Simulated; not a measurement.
**BaCl2O8 — Cl-35 nuclear quadrupole resonance**

Cell: a COD entry, its atoms then relaxed with PBE in this cell.

Space group Fddd:1 (No. 70); a = 7.2857, b = 11.6880, c = 14.3040 Å.

| site | Wyckoff | site symmetry | x | y | z |
| --- | --- | --- | --- | --- | --- |
| Ba | 8b | 222 | 0.5000 | 0.5000 | 0.5000 |
| Cl | 16f | .2. | 0.5000 | 0.8036 | 0.5000 |
| O7 | 32h | 1 | 0.4632 | 0.7275 | 0.4195 |
| O15 | 32h | 1 | 0.8419 | 0.3740 | 0.5194 |

One atom of each set is listed; the run and its k-mesh use a cell of 22 atoms with edges of 9.24, 8.03, 6.89 Å.

The numbers come from a DFT calculation (r2SCAN, plane waves and PAW, scalar-relativistic, 500 eV cutoff, Γ-centred 4×4×4 k-points, Fermi–Dirac smearing 0.02 eV).

Cl-35: I = 3/2, Q = -81.12 mb (year-2017 value). Static lattice, zero field.

Task: At which frequencies do the Cl-35 NQR lines lie?

Result: For I = 3/2 there is one line, ν = (|C_Q|/2)(1 + η²/3)^½.

```tsv
site	atoms	V_zz (10²¹ V/m²)	C_Q (MHz)	η	line frequencies (MHz)
Cl	4	-1.10	2.15	0.20	1.08
```

Task: And for ³⁷Cl (I = 3/2, Q = -63.93 mb) on Cl?

Result: C_Q scales with Q to 1.70 MHz, with lines at 0.855 MHz.

The largest force is 0.8 eV/Å, so the atoms aren't at the calculated equilibrium and relaxing them would move these values.

Time and hardware: the run behind this (22 atoms in its input) took 1.9 min on 2 threads of Intel Xeon at 2.5 GHz (Skylake/Cascade Lake), with a peak memory of 1.9 GiB. Command: `dft run input.yaml --threads 2 --pin off --max-ram 5120MiB --backend cpu --events-out ev --progress --plain --runs-dir out`. The host was shared, so the time is rough. The program was a development build.
